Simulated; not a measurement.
Theory: DFT PBE, scalar-relativistic, plane waves, PAW. All cells share a 420 eV cutoff and Γ-centred k meshes spaced at most about 0.3 Å⁻¹ (about 0.25 or finer for metals, 2π included). No spin polarisation.

These are static total energies at zero pressure.

Compare these two cells of Lu2N, each relaxed at this level.

A.

```yaml
crystal:
  lattice:
    - [3.40515, 0.00000, 0.00000]
    - [-1.70258, 2.94895, 0.00000]
    - [0.00000, 0.00000, 5.69056]
  atoms:
    - { symbol: Lu, position: [0.66667, 0.33333, 0.76966] }
    - { symbol: Lu, position: [0.33333, 0.66667, 0.23034] }
    - { symbol: N, position: [0.00000, 0.00000, 0.00000] }
```

B.

```yaml
crystal:
  lattice:
    - [0.00000, 2.93492, 2.93492]
    - [2.93492, 0.00000, 2.93492]
    - [2.93492, 2.93492, 0.00000]
  atoms:
    - { symbol: Lu, position: [0.25000, 0.25000, 0.25000] }
    - { symbol: Lu, position: [0.75000, 0.75000, 0.75000] }
    - { symbol: N, position: [0.50000, 0.50000, 0.50000] }
```

Task: Which form is favoured at zero pressure, and by what margin per atom?

Result: A is lower, by 0.89 eV/atom. A has the anti-cadmium iodide type, space group P-3m1 (No. 164), 19.0 Å³/atom and no gap on its mesh; B has the anti-fluorite type, space group Fm-3m (No. 225), 16.9 Å³/atom and no gap. Counting N atoms around Lu (those within 1.25 times the shortest such distance or 1.15 times the sum of covalent radii), A has Lu 3 and B has Lu 4. The lower one is the more open, so pressure narrows the difference. Both come from invented guesses.

In P-3m1, Fm-3m an odd number of electrons in the primitive cell allows no gap without spin; a larger cell or a magnetic state could open one. Cells relaxed within their symmetry can be saddle points.
